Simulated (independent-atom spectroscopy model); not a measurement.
Calculated: angle-resolved photoelectron peak ratio of a uniform film on a substrate, with effective attenuation lengths from TPP-2M inelastic mean free paths (nominal band gaps) corrected for elastic scattering by the single-scattering albedo, Dirac-Hartree-Slater cross sections, magic-angle geometry in the dipole approximation. Angles are from the surface normal. Film C (1.97 g/cm³) on Si (2.33 g/cm³), photon energy 9251.7 eV, peaks C 1s (film) and Si 1s (substrate).

Attenuation lengths: 16.1 nm for the film peak in the film, 13.6 nm for the substrate peak in the film and 12.1 nm in the substrate.

Problem. The model is R = R∞·[1 − exp(−d/(L_f cos θ))]/exp(−d/(L_s cos θ)), with L_f and L_s the lengths of the film and substrate peaks in the film, and R∞ = 0.07325 the ratio of the two bulk signals. How thick is the film?

```
emission angle (°)  film/substrate ratio
                 0               0.00242
                10               0.00246
                20               0.00258
                30               0.00281
                40               0.00318
                45               0.00346
                50               0.00381
                55               0.00429
```

Solution. d = 0.52 nm. At normal emission 1 − exp(−d/L_f) = 0.0318 and exp(−d/L_s) = 0.963, which gives R ≈ 0.00242.
